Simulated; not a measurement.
LuIn₃ (Cu3Au type)

```
CELL_PARAMETERS angstrom
      4.52035     0.00000     0.00000
      0.00000     4.52035     0.00000
      0.00000     0.00000     4.52035
ATOMIC_POSITIONS crystal
  Lu 0.00000 0.00000 0.00000
  In 0.50000 0.00000 0.50000
  In 0.00000 0.50000 0.50000
  In 0.50000 0.50000 0.00000
```

The slice is a {100} plane (indices of the conventional cell) through the point (0.000, 0.500, 0.500) (fractional), spanned by u = [100] and v = [010] in vectors of this cell: u (4.52 Å) and v (4.52 Å, at 90° to u). It covers one period; positions are fractions (u, v).

These are PBEsol (plane waves to 420 eV, PAW, scalar-relativistic) values and carry that method's errors. k mesh 10×10×10. Inside the PAW spheres the values are not all-electron values, and peaks at nuclei hang on which shells count as valence. LuIn3 is run without spin polarisation. LuIn3 was relaxed with its symmetry unable to fall.

Three fields on this plane, each scaled to ten steps between its own extremes (0 low, 9 high; the total valence density on a logarithmic scale, the potential cut 8 eV below its top; x marks points blanked near nuclei; v = 0 in the bottom row):

Map A
```
|xxxxxxxx03578889998887530xxxxxxx|
|xxxxxxx0035788889888875300xxxxxx|
|xxxxxxx0146788888888876410xxxxxx|
|xxxxxx002567788888887765200xxxxx|
|xxxxxx014567777777777765410xxxxx|
|xxxx0013566666555556666653100xxx|
|xx00013566655433233455666531000x|
|00013456665421000001245666543100|
|334556666531000xxx00013566665543|
|6666777653100xxxxxxx001356777666|
|78888776410xxxxxxxxxxx0146778888|
|88888875300xxxxxxxxxxx0035788888|
|9999886510xxxxxxxxxxxxx015688999|
|9999886400xxxxxxxxxxxxx004688999|
|999988630xxxxxxxxxxxxxxx03688999|
|999987630xxxxxxxxxxxxxxx03678999|
|999988630xxxxxxxxxxxxxxx03688999|
|9999886400xxxxxxxxxxxxx004688999|
|9999886510xxxxxxxxxxxxx015688999|
|88888875300xxxxxxxxxxx0035788888|
|78888776410xxxxxxxxxxx0146778888|
|6666777653100xxxxxxx001356777666|
|334556666531000xxx00013566665543|
|00013456665421000001245666543100|
|xx00013566655433233455666531000x|
|xxxx0013566666555556666653100xxx|
|xxxxxx014567777777777765410xxxxx|
|xxxxxx002567788888887765200xxxxx|
|xxxxxxx0146788888888876410xxxxxx|
|xxxxxxx0035788889888875300xxxxxx|
|xxxxxxxx03578889998887530xxxxxxx|
|xxxxxxxx02578899999887520xxxxxxx|
```

Map B
```
|xxxxxxxx44432100000123444xxxxxxx|
|xxxxxxx5444321100011234445xxxxxx|
|xxxxxxx5454432111112344545xxxxxx|
|xxxxxx545554332222233455545xxxxx|
|xxxxxx555655443333344556555xxxxx|
|xxxx5556666554444444556666555xxx|
|xx55556777665544444556677765555x|
|55566788876554444444556788876655|
|777789988765455xxx55456788998777|
|9999999986555xxxxxxx555689999999|
|99999999755xxxxxxxxxxx5579999999|
|99999998655xxxxxxxxxxx5568999999|
|8889999765xxxxxxxxxxxxx567999988|
|7778999755xxxxxxxxxxxxx557999877|
|667899975xxxxxxxxxxxxxxx57999876|
|667899975xxxxxxxxxxxxxxx57999876|
|667899975xxxxxxxxxxxxxxx57999876|
|7778999755xxxxxxxxxxxxx557999877|
|8889999765xxxxxxxxxxxxx567999988|
|99999998655xxxxxxxxxxx5568999999|
|99999999755xxxxxxxxxxx5579999999|
|9999999986555xxxxxxx555689999999|
|777789988765455xxx55456788998777|
|55566788876554444444556788876655|
|xx55556777665544444556677765555x|
|xxxx5556666554444444556666555xxx|
|xxxxxx555655443333344556555xxxxx|
|xxxxxx545554332222233455545xxxxx|
|xxxxxxx5454432111112344545xxxxxx|
|xxxxxxx5444321100011234445xxxxxx|
|xxxxxxxx44432100000123444xxxxxxx|
|xxxxxxxx44432100000123444xxxxxxx|
```

Map C
```
|xxxxxxxx75321000000012357xxxxxxx|
|xxxxxxx9753211000001123579xxxxxx|
|xxxxxxx8653221100011223568xxxxxx|
|xxxxxx976433221111122334679xxxxx|
|xxxxxx865433322222223334568xxxxx|
|xxxx9876544333333333334456789xxx|
|xx99876554444555555544445567899x|
|88776655555566777776655555566778|
|666555555566789xxx98766555555566|
|5544444556789xxxxxxx987655444445|
|44444445678xxxxxxxxxxx8765444444|
|33333445689xxxxxxxxxxx9865443333|
|2223344579xxxxxxxxxxxxx975443322|
|2222344679xxxxxxxxxxxxx976443222|
|222234568xxxxxxxxxxxxxxx86543222|
|222234568xxxxxxxxxxxxxxx86543222|
|222234568xxxxxxxxxxxxxxx86543222|
|2222344679xxxxxxxxxxxxx976443222|
|2223344579xxxxxxxxxxxxx975443322|
|33333445689xxxxxxxxxxx9865443333|
|44444445678xxxxxxxxxxx8765444444|
|5544444556789xxxxxxx987655444445|
|666555555566789xxx98766555555566|
|88776655555566777776655555566778|
|xx99876554444555555544445567899x|
|xxxx9876544333333333334456789xxx|
|xxxxxx865433322222223334568xxxxx|
|xxxxxx976433221111122334679xxxxx|
|xxxxxxx8653221100011223568xxxxxx|
|xxxxxxx9753211000001123579xxxxxx|
|xxxxxxxx75321000000012357xxxxxxx|
|xxxxxxxx75321000000012357xxxxxxx|
```

Problem. Assign the maps to these fields: electron localisation function (ELF); valence electron density; electrostatic potential energy of an electron, from the cell's mean.

Solution. A is the electrostatic potential energy of an electron, from the cell's mean; B is the electron localisation function (ELF); C is the valence electron density.
